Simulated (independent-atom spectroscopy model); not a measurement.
Calculated for a thin film: kinematic factor at the mean atomic weight, Rutherford cross section in the laboratory frame with L'Ecuyer screening, area = atoms × cross section. Energy loss, isotope splitting and nuclear resonances are left out, resolution is ideal, and atoms about as light as the ion give no peak. Conditions: 2 MeV ⁴He ions, scattering angle 165°.

Problem. Which composition gives this spectrum?

```csv
energy (keV),relative intensity
150,0.14
1281,18.8
1777,100.0
```

In this model the signal per atom, relative to the largest, is 0.00137 for the peak at 150, 0.0941 for the peak at 1281, 1.00 for the peak at 1777.

A. CsLi₂Cl₃
B. CsLiCl₂
C. CsLi₃Cl₄
D. Cs₂LiCl₃

Solution. B. Assignments: 150 Li, 1281 Cl, 1777 Cs. Intensity over signal per atom gives Li 0.14/0.00137 ≈ 100, Cl 18.8/0.0941 ≈ 200, Cs 100.0/1.00 ≈ 100, in the ratio 1 : 2 : 1.
